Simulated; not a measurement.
Input:

Input:
```yaml
crystal:
  lattice:
    - [4.7799998138, 0.0, 0.0]
    - [-2.3899999069, 4.1396012688, 0.0]
    - [0.0, 0.0, 6.564]
  atoms:
    - { symbol: Si, position: [0.16665, 0.3333, 0.5] }
    - { symbol: Si, position: [0.83335, 0.16665, 0.8333333333] }
    - { symbol: Si, position: [0.6667, 0.83335, 0.1666666667] }
    - { symbol: Si, position: [0.83335, 0.6667, 0.5] }
    - { symbol: Si, position: [0.16665, 0.83335, 0.8333333333] }
    - { symbol: Si, position: [0.3333, 0.16665, 0.1666666667] }
    - { symbol: Ta, position: [0.5, 0.0, 0.5] }
    - { symbol: Ta, position: [0.5, 0.5, 0.8333333333] }
    - { symbol: Ta, position: [0.0, 0.5, 0.1666666667] }
kpoints:
  mp_grid: { grid: [6, 6, 4] }
basis: { xc_grid: 2 }
hamiltonian:
  xc: lda
  pseudopotentials: { kind: paw }
scf:
  occupations: { method: gaussian, width: 0.05 }
relax:
  f_tol: 0.02
  max_steps: 150
  cell: {}
output: { eigenvalues: true }
```

Output (shortened):

```
Pseudopotential: Si, paw, valence charge 4
Pseudopotential: Ta, paw, valence charge 13
Functional definition: SPW92
Crystal: 9 atoms, lattice volume = 129.884 Å³
Basis set: ecut = 420 eV, 2523 PW (Γ), exchange–correlation on 64×64×90 points (8 copies of the dense FFT grid, shifted against one another)
Bands: 41, of which v1, the nominal top of the filled ones, is band 32 counted from 1 (31 counted from 0)
Symmetry: 12 space group operations
Space group: P6222 (ITA 180), of the structure as read, at distance tolerance 5.1e-5 Å
k-points: 21 of 144 (time reversal used)
SCF 1 converged in 6 iterations: F = -32704.659469 eV  dr2 = 8.40e-9
relax step   1: F+E_penalty+E_count = -32704.65946925 eV  Δ(F+E_penalty+E_count) = +0.000e0 eV  max|allowed force component| = 6.738e-1 eV/Å  Δτ_max = 0.0000 Å  P = -4.729 GPa  Ω = 129.884 Å³  (6 SCF iters, dr2 threshold 1.00e-7 eV, accepted)
Crystal: 9 atoms, lattice volume = 124.339 Å³
Basis set: ecut = 420 eV, 2451 PW (Γ), exchange–correlation on 64×64×90 points (8 copies of the dense FFT grid, shifted against one another)
SCF 2 converged in 6 iterations: F = -32704.806384 eV  dr2 = 8.32e-10
relax step   2: F+E_penalty+E_count = -32704.80638358 eV  Δ(F+E_penalty+E_count) = -1.469e-1 eV  max|allowed force component| = 1.081e-1 eV/Å  Δτ_max = 0.0622 Å  P = +3.160 GPa  Ω = 124.339 Å³  energy of the carried Pulay correction = +1.946e-3 eV  (6 SCF …
Crystal: 9 atoms, lattice volume = 126.676 Å³
Basis set: ecut = 420 eV, 2499 PW (Γ), exchange–correlation on 64×64×90 points (8 copies of the dense FFT grid, shifted against one another)
SCF 3 converged in 5 iterations: F = -32704.842366 eV  dr2 = 1.62e-8
relax step   3: F+E_penalty+E_count = -32704.84236607 eV  Δ(F+E_penalty+E_count) = -3.598e-2 eV  max|allowed force component| = 1.073e-2 eV/Å  Δτ_max = 0.0035 Å  P = -0.424 GPa  Ω = 126.676 Å³  energy of the carried Pulay correction = +1.116e-3 eV  (5 SCF …
Crystal: 9 atoms, lattice volume = 126.393 Å³
Basis set: ecut = 420 eV, 2475 PW (Γ), exchange–correlation on 64×64×90 points (8 copies of the dense FFT grid, shifted against one another)
SCF 4 converged in 4 iterations: F = -32704.843484 eV  dr2 = 2.43e-8
relax step   4: F+E_penalty+E_count = -32704.84348446 eV  Δ(F+E_penalty+E_count) = -1.118e-3 eV  max|allowed force component| = 5.670e-3 eV/Å  Δτ_max = 0.0017 Å  P = -0.036 GPa  Ω = 126.393 Å³  energy of the carried Pulay correction = +1.215e-3 eV  (4 SCF …
Crystal: 9 atoms, lattice volume = 126.367 Å³
SCF 5 converged in 4 iterations: F = -32704.843503 eV  dr2 = 5.34e-10
relax step   5: F+E_penalty+E_count = -32704.84350337 eV  Δ(F+E_penalty+E_count) = -1.891e-5 eV  max|allowed force component| = 1.023e-3 eV/Å  Δτ_max = 0.0004 Å  P = +0.011 GPa  Ω = 126.367 Å³  energy of the carried Pulay correction = +1.225e-3 eV  (4 SCF …
Crystal: 9 atoms, lattice volume = 126.367 Å³
SCF 6 converged in 4 iterations: F = -32704.842464 eV  dr2 = 3.17e-11
relax step   6: F+E_penalty+E_count = -32704.84246369 eV  Δ(F+E_penalty+E_count) = +1.040e-3 eV  max|allowed force component| = 1.130e-3 eV/Å  Δτ_max = 0.0000 Å  P = -0.005 GPa  Ω = 126.367 Å³  stress off target by 1.10e-2 GPa  SCF on the basis re-selected at …
SCF converged after 4 iterations
Stability not checked: this state was not tested for a lower state beside it, because too few of the mixer's solves of this state at the end of the SCF gave a …
Free energy (F): -32704.842464 eV
Harris-Foulkes:  -32704.842464 eV  (|F-HF|=1.82e-11)
Internal energy: -32704.839449 eV  (E = F + TS)
E sigma→0 (E₀):  -32704.840956 eV
Entropy (-TS):   -0.003015 eV (-0.335 meV/atom)
Fermi energy:    15.409879 eV
--- Per-component energies (eV) ---
  E_band       = -240.160142
  E_kinetic    = 1372.020328
  E_local      = -2314.273385  (includes V_loc(G=0)·N_el)
  E_nonlocal   = 221.885770
  E_hartree    = 885.362657
  E_xc         = -994.964272
  E_vxc        = -915.293753  (∫ρ·V_xc dr)
  E_paw        = -27365.676642  (= ΣΔE_a)
  E_vpaw       = -375.224621  (= ΣTr[D̂ρ^β])
  E_aug_tail   = 0.000482  (compensation charges beyond the density's cutoff)
  E_ewald      = -4510.477080
  E_core_change = 1.282693  (= ΣΔE_core)
  E_smearing   = -0.003015  (= −TS)
  E_closure    = 0.000000  (closes the sum)
  Σ components = -32704.842464   (vs F -32704.842464, Δ=0.00e0)
--- Forces (eV/Å), atoms counted from 1 ---
  atom   1  Si     0.00000000    -0.00113012     0.00000000
  atom   2  Si     0.00097871    -0.00056506     0.00000000
  atom   3  Si     0.00097871     0.00056506     0.00000000
  atom   4  Si     0.00000000     0.00113012     0.00000000
  atom   5  Si    -0.00097871     0.00056506     0.00000000
  atom   6  Si    -0.00097871    -0.00056506     0.00000000
  atom   7  Ta     0.00000000     0.00000000     0.00000000
  atom   8  Ta     0.00000000     0.00000000     0.00000000
  atom   9  Ta     0.00000000     0.00000000     0.00000000
  max |Σ_I F_I| component: 1.27e-16 eV/Å
--- Stress (GPa, compression-positive) ---
       -0.010998       0.000000       0.000000
        0.000000      -0.010998       0.000000
        0.000000       0.000000       0.006887
  P = ⅓ Tr σ = -0.0050 GPa (-0.050 kbar)
--- Band table (eV; the first three rows and the last of 21) ---
  k-point 0: bands = ["-52.0847", "-52.0669", "-52.0669", "-18.8141", "-18.8141", "-18.8006", "-18.7367", "-18.7367", "-18.6309", "-18.6286", "-18.6113", "-18.6113", "1.9040", "5.2654", "5.2654", "8.7715", "9.4891", "9.4891", "9.5188", "9.5188", "10.6075", …
  k-point 1: bands = ["-52.0831", "-52.0728", "-52.0626", "-18.8539", "-18.7893", "-18.7568", "-18.7443", "-18.7379", "-18.6487", "-18.6381", "-18.6330", "-18.5828", "2.1538", "3.9670", "6.5339", "8.9794", "9.1318", "9.4233", "9.8554", "10.0172", "10.4392", …
  k-point 2: bands = ["-52.0787", "-52.0787", "-52.0610", "-18.8680", "-18.7615", "-18.7615", "-18.7478", "-18.6958", "-18.6958", "-18.6415", "-18.6415", "-18.5714", "2.8729", "2.8729", "7.3111", "8.9901", "9.0067", "9.4806", "9.4806", "10.4001", "10.4001", …
  k-point 20: bands = ["-52.0786", "-52.0699", "-52.0699", "-18.8532", "-18.8327", "-18.8327", "-18.7101", "-18.7101", "-18.6584", "-18.6132", "-18.6132", "-18.5928", "4.9203", "4.9203", "5.4670", "6.3230", "6.3230", "7.4148", "10.1163", "10.4952", "10.4952", …
--- Relaxed structure (5 steps of the walk, 5 accepted, 1 SCFs on fresh bases) ---
  F+E_penalty+E_count = -32704.84246369 eV   max|allowed force component| = 1.130e-3 eV/Å   (the final SCF, on the basis selected at the relaxed cell)
  cell:  # Å, volume = 126.3665 Å³
    - [4.72968744540266, 9.309658299212475e-19, 1.4856141580191243e-18]
    - [-2.36484372270133, 4.0960294796790295, -7.428070790095633e-19]
    - [2.0400777642556577e-18, 0.0, 6.522837720102068]
  atoms:
    - { symbol: Si, position: [0.1597190108663794, 0.3194380217327588, 0.5] }
    - { symbol: Si, position: [0.8402809891336207, 0.1597190108663794, 0.8333333333333335] }
    - { symbol: Si, position: [0.6805619782672409, 0.8402809891336204, 0.16666666666666669] }
    - { symbol: Si, position: [0.8402809891336205, 0.6805619782672407, 0.5] }
    - { symbol: Si, position: [0.15971901086637935, 0.8402809891336204, 0.8333333333333335] }
    - { symbol: Si, position: [0.31943802173275904, 0.1597190108663794, 0.16666666666666669] }
    - { symbol: Ta, position: [0.5, 0.0, 0.5] }
    - { symbol: Ta, position: [0.5, 0.49999999999999994, 0.8333333333333335] }
    - { symbol: Ta, position: [-2.782746471287566e-17, 0.49999999999999994, 0.16666666666666669] }
```

Cost: about 60 core-seconds (a rough figure) on shared cores.

Space group P6_222. The cell was relaxed with LDA under the symmetry of its start. No spin polarisation was allowed. Spin–orbit coupling is left out wherever it is not named.

Potentials: the later of the program's two PAW sets.

The program is a plane-wave DFT code.
